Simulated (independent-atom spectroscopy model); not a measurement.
## Simulated characterisation of LaTl₃

Density 11.3 g/cm³ (from a cell in the Crystallography Open Database); formula mass 752 g/mol; mass fractions La 18.5 %, Tl 81.5 %.

**Electron-excited X-ray lines.** Calculated thin-foil intensities (RBEB ionisation, xraylib yields and rates) for an ideal detector. Only a fixed set of main lines is modelled (Kα, Kβ; from Sc Lℓ, Lη, Lα, Lβ1-4,6,15, Lγ1-3; from Gd Mα and Mβ, which are rough), and Siegbahn partners within 80 eV are merged at their weighted mean. Lines under 0.5 % are left out.

Conditions: 200 keV beam, spectrum up to 20 keV.

```
energy (keV)  assignment  relative intensity
       2.270    Tl Mα1,2               100.0
       2.362       Tl Mβ                52.5
       4.121       La Lℓ                0.75
       4.649    La Lα1,2                19.3
       5.042      La Lβ1                 8.6
       5.062      La Lβ4                 1.3
       5.143      La Lβ3                 2.0
       5.384   La Lβ2,15                 3.2
       5.792      La Lγ1                 1.4
       6.069    La Lγ2,3                0.78
       8.953       Tl Lℓ                 3.3
      10.172      Tl Lα2                 6.4
      10.268      Tl Lα1                56.5
      10.994       Tl Lη                0.59
      11.812      Tl Lβ6                0.80
      11.931      Tl Lβ4                 2.8
      12.213      Tl Lβ1                21.9
      12.269   Tl Lβ2,15                12.0
      12.390      Tl Lβ3                 3.1
      14.291      Tl Lγ1                 4.4
      14.625      Tl Lγ2                0.72
      14.738      Tl Lγ3                0.87
```

**X-ray optical constants.** With n = 1 − δ + iβ, δ and β are computed by summing Henke factors over the formula unit; they are rough near edges. The attenuation length counts photoabsorption alone, and no critical angle is given where β exceeds 0.3 δ.

```csv
hν (eV),δ,β,attenuation length (μm),critical angle (°)
91.84,4.997e-02,3.443e-02,0.0312,–
113,1.307e-02,2.522e-02,0.0346,–
191,1.214e-02,3.501e-03,0.148,8.93
676.8,1.845e-03,1.398e-03,0.104,–
929.7,1.253e-03,8.257e-04,0.129,–
1253.6,8.090e-04,3.614e-04,0.218,–
2293.2,2.199e-04,5.434e-05,0.792,1.20
4510.8,8.473e-05,2.041e-05,1.07,0.746
4900,7.223e-05,1.530e-05,1.32,0.689
```

The total electron density is 2.71 per Å³.

**Photon attenuation.** Computed as the mass-weighted sum of elemental attenuation coefficients from the Elam tables.

```
hν (keV)  μ/ρ (cm²/g)  half-value layer (mm)  photo (%)  coherent (%)  incoherent (%)
    3.46         1454               0.000422       99.4           0.6             0.0
      10        139.1                0.00441       96.7           3.3             0.0
    13.7        127.7                0.00481       97.3           2.6             0.0
      15        134.5                0.00456       97.7           2.2             0.0
      40        16.05                 0.0382       94.2           5.2             0.6
      80        2.673                  0.229       85.8          10.4             3.8
     119        3.110                  0.197       92.2           4.6             3.2
     150        1.748                  0.351       89.1           5.4             5.5
     356       0.2563                   2.39       62.4           7.6            30.0
   661.7       0.1030                   5.96       35.3           5.8            58.9
```
